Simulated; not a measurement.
**Settings compared: YSi₂Pd₂**

Input:

```yaml
crystal:
  lattice:
    - [0.0, 4.123093, 0.0]
    - [4.123093, 0.0, 0.0]
    - [2.061546, 2.061546, -4.82607]
  atoms:
    - { symbol: Pd, position: [0.75, 0.25, 0.5] }
    - { symbol: Pd, position: [0.25, 0.75, 0.5] }
    - { symbol: Si, position: [0.375, 0.375, 0.25] }
    - { symbol: Si, position: [0.625, 0.625, 0.75] }
    - { symbol: "Y", position: [0.0, 0.0, 0.0] }
  symmetry: { tolerance: 0.0003 }
kpoints:
  mp_grid: { grid: [5, 5, 5], shift: [0, 0, 0] }
magnetization:
  spin_polarized: false
scf:
  occupations: { method: fermi_dirac }
hamiltonian:
  pseudopotentials: { kind: paw }
  xc: r2scan
basis:
  ecutwfc: 500
output:
  forces: true
  stress: true
  eigenvalues: true
```

The command:

```bash
dft run input.yaml --threads 1 --pin off --max-ram 2560MiB --backend cpu --events-out ev --progress --plain --runs-dir out
```

Origin of the cell: a known structure type with other elements, at an estimated volume, so it need not be a known compound.

The smearing width isn't typed, so it takes its default of 0.1 eV.

Output of this run (shortened):

```
SCF iter   1: F=—  HF=-19114.089855 eV  Δρ=1.19e-2  dr2=1.71e-1  dr2_τ=4.93e-2
SCF iter   2: F=—  HF=-19114.143607 eV  Δρ=6.01e-3  dr2=3.01e-2  dr2_τ=2.36e-3
SCF iter   3: F=—  HF=-19114.139762 eV  Δρ=2.45e-3  dr2=9.44e-3  dr2_τ=3.09e-4
SCF iter   4: F=—  HF=-19114.138559 eV  Δρ=7.18e-4  dr2=3.84e-4  dr2_τ=3.91e-5
SCF iter   5: F=—  HF=-19114.138623 eV  Δρ=1.80e-4  dr2=4.80e-5  dr2_τ=2.10e-6
SCF iter   6: F=—  HF=-19114.138644 eV  Δρ=3.98e-5  dr2=7.59e-7  dr2_τ=4.45e-8
SCF iter   7: F=-19114.138645 eV  HF=-19114.138645 eV  Δρ=9.38e-6  dr2=9.09e-8  dr2_τ=3.12e-9
SCF 1 converged in 7 iterations: F = -19114.138645 eV  dr2 = 9.09e-8
SCF converged after 7 iterations
Free energy (F): -19114.138645 eV
Harris-Foulkes:  -19114.138645 eV  (|F-HF|=2.90e-8)
Internal energy: -19114.068082 eV  (E = F + TS)
E sigma→0 (E₀):  -19114.103363 eV
Entropy (-TS):   -0.070563 eV (-14.113 meV/atom)
Fermi energy:    15.053027 eV
--- Per-component energies (eV) ---
  E_band       = -527.061264
  E_kinetic    = 1426.435651
  E_local      = -5925.175559  (includes V_loc(G=0)·N_el)
  E_nonlocal   = 529.173266
  E_hartree    = 2469.000720
  E_xc         = -598.767736
  E_vxc        = -799.106242  (∫ρ·V_xc dr)
  E_paw        = -11423.541093  (= ΣΔE_a)
  E_vpaw       = -748.429659  (= ΣTr[D̂ρ^β])
  E_aug_tail   = 0.000229  (compensation charges beyond the density's cutoff)
  E_vtau       = 52.025504  (kinetic-family band-sum trace: ∫τ·v_τ [+ j·A + Jᵃ·Aᵃ] dr)
  E_ewald      = -5589.982568
  E_core_change = -1.210993  (= ΣΔE_core)
  E_smearing   = -0.070563  (= −TS)
  Σ components = -19114.138645   (vs F -19114.138645, Δ=0.00e0)
--- Forces (eV/Å), atoms counted from 1 ---
  atom   1  Pd     0.000000     0.000000     0.000000
  atom   2  Pd    -0.000000    -0.000000    -0.000000
  atom   3  Si     0.000000     0.000000     1.425782
  atom   4  Si    -0.000000    -0.000000    -1.425782
  atom   5  Y      0.000000     0.000000     0.000000
  max |Σ_I F_I| component: 0.0 eV/Å
--- Stress (GPa, compression-positive) ---
        7.630289      -0.000000      -0.000000
       -0.000000       7.630289      -0.000000
       -0.000000      -0.000000       6.164586
  P = ⅓ Tr σ = 7.1417 GPa (71.417 kbar)
```

The same input was run again with these changes:

1. `scf.lower_state_search` default → light; `scf.algorithm` default → density_mixing; `magnetization` { spin_polarized: false } → { spin_polarized: true } (starts: small); typed moments: Pd1 0.2, Pd2 0.2, Si3 0.2, Si4 0.2, Y5 0.2
2. `magnetization` { spin_polarized: false } → { spin_polarized: true } (starts: small); `scf.occupations.method` fermi_dirac → methfessel_paxton; `scf.occupations.width` default → 0.005; `basis.xc_grid` default → 3; typed moments: Pd1 0.2, Pd2 0.2, Si3 0.2, Si4 0.2, Y5 0.2
3. `scf.algorithm` default → direct_min
4. `basis.ecutrho_ratio` default → 1; `scf.max_iter` default → 60

```json
{"run": "base", "end": "converged", "SCF iterations": "7", "P (GPa)": "7.14", "max force component (eV/Å)": "1.426", "moment (μB)": "–", "ΔE(σ→0) (meV/atom)": "0"}
{"run": "1", "end": "converged", "SCF iterations": "18", "P (GPa)": "7.14", "max force component (eV/Å)": "1.426", "moment (μB)": "0.00", "ΔE(σ→0) (meV/atom)": "0.00"}
{"run": "2", "end": "converged", "SCF iterations": "16", "P (GPa)": "7.13", "max force component (eV/Å)": "1.415", "moment (μB)": "0.07", "ΔE(σ→0) (meV/atom)": "1.02"}
{"run": "3", "end": "converged", "SCF iterations": "7", "P (GPa)": "7.14", "max force component (eV/Å)": "1.426", "moment (μB)": "–", "ΔE(σ→0) (meV/atom)": "0.00"}
{"run": "4", "end": "converged", "SCF iterations": "7", "P (GPa)": "9.17", "max force component (eV/Å)": "1.436", "moment (μB)": "–", "ΔE(σ→0) (meV/atom)": "-22.15"}
```

Energies are compared only where functional, datasets, charge and starting cell are the same.

Not properties of the system: run 4 (a density cutoff below four times the waves').

Caveats of the base run: no moments, though an odd count or open d shells may carry them; the k mesh is coarse if the cell is a metal.

Run 1: a starting moment was lost.
Run 2: a starting moment was lost.
Run 4: the cutoff lies below the datasets' advice.

The base run took 8.8 s of wall time on 1 CPU thread(s) of a shared host, from the program's own first density.
